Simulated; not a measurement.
GeO2:
Space group P4₂/mnm (No. 136); a = b = 4.4880 Å, c = 2.9055 Å, α = β = γ = 90.00°

| atom | site | symmetry | x | y | z |
|---|---|---|---|---|---|
| Ge | 2a | m.mm | 0.0000 | 0.0000 | 0.0000 |
| O | 4f | m.2m | 0.3071 | 0.3071 | 0.0000 |

Relaxed at zero pressure with PBE (plane waves, PAW).

Question: The volume is raised by 6 % and shape and atoms relax at that volume. What pressure results, and how do the axes share the change?

Answer: -9.1 GPa; a 2.8 %, b 2.8 %, c 0.4 %; the energy rises by 18 meV/atom.

Question: The gap sampled on the k-mesh is 1.22 eV before. And after?

Answer: 0.75 eV.

Question: Give the new structure.

Answer: 
Space group P4₂/mnm (No. 136); a = b = 4.6117 Å, c = 2.9168 Å, α = β = γ = 90.00°

```json
[
 {"atom": "Ge", "site": "2a", "symmetry": "m.mm", "x": "0.0000", "y": "0.0000", "z": "0.0000"},
 {"atom": "O", "site": "4f", "symmetry": "m.2m", "x": "0.3103", "y": "0.3103", "z": "0.0000"}
]
```

The phase is kept; no other phase was compared at this pressure.

Space group P4_2/mnm (rutile). Symmetry was held in the PBE relaxation. Spin–orbit coupling is left out wherever it is not named.

Potentials: the earlier of the program's two PAW sets.
